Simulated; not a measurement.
InGaN₂ in space group P3m1 (No. 156; In on 1a, Ga on 1c, N on 1c, N on 1a) at seven volumes, the unnamed program at the r²SCAN level (PAW), shape and atoms relaxed at each. One row is withheld.

```csv
V (Å³/atom),P (GPa),gap on the k-mesh (eV)
12.239,18.49,0.99
12.642,11.31,0.88
13.046,5.20,0.78
13.449,0.00,0.67
13.853,-4.42,0.56
14.256,-8.18,0.45
14.660,?,?
```

Fit the shown pressures and predict the withheld one.

P = (3/2)B₀(x^(7/2) − x^(5/2))[1 + (3/4)(B′ − 4)(x − 1)] with x = (V₀/V)^(2/3). Least squares on the six rows gives V₀ = 13.450 Å³/atom, B₀ = 160 GPa, B′ = 4.36. At V = 14.660, x = 0.9442 and P = -11.43 GPa. The run itself gave -11.37 GPa.

Do the same for the gap.

A parabola in y = ln(V/V₀) gives E_g = 0.67 + (-3.6)y + (-3)y² eV; at y = 0.0861 that is 0.34 eV. The run gave 0.34 eV.

The workflow started from a Materials Project entry (that database holds measured and hypothetical structures alike); the Crystallography Open Database copy checked does not list it. Its standing as an ambient phase is unchecked. The cell was relaxed with r²SCAN under the symmetry of its start; of distortions, only those at the zone centre were tested. Spin–orbit coupling is left out wherever it is not named.

Potentials: the later of the program's two PAW sets.
